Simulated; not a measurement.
# A decomposition energy, worked out: Ge6Mo2W

Level of theory: DFT PBE, scalar-relativistic, plane waves, PAW. All cells share a 420 eV cutoff and Γ-centred k meshes spaced at most about 0.3 Å⁻¹ (about 0.25 or finer for metals, 2π included). No spin polarisation.

The zero of energy is the elements' standard structures at the same level; no fitted shifts are applied.

These are static total energies at zero pressure. Spin–orbit coupling, which can matter for W, is left out.

A trial structure of Ge6Mo2W (reached from: Mo/W ordered on a cell of Ge2Mo; relaxed: space group Fmmm (No. 69), a = 4.721 Å, b = 8.287 Å, c = 14.166 Å) has a formation energy of -0.071 eV/atom. At its composition the lowest mixture among the elements and 6 reference phases computed alike (others may be missing) consists of these:

```tsv
phase	source	ΔE_f (eV/atom)
Ge (solid)	element	-0.003
W (solid)	element	0.000
Ge2Mo (Pnma)	COD	-0.162
```

The lowest database cell of Ge (-0.003) lies slightly below the reference, hence the non-zero entry.

Question: Write the balanced decomposition and find its energy per atom, per formula unit and per mole of formula units.

Answer: Balancing Ge, Mo and W gives Ge6Mo2W → 2 Ge + W + 2 Ge2Mo. The left side holds 9 atoms, and the products take 2/9 (Ge), 1/9 (W) and 6/9 (Ge2Mo) of them. The mixture therefore lies at 2/9 × (-0.003) + 1/9 × (0.000) + 6/9 × (-0.162) = -0.109 eV/atom. The reaction energy is -0.109 − (-0.071) = -0.038 eV/atom. Times 9 atoms that is -0.342 eV per Ge6Mo2W, and times 96.485 it is -33 kJ per mole of Ge6Mo2W. Decomposition is downhill, so the trial structure is unstable against this mixture.
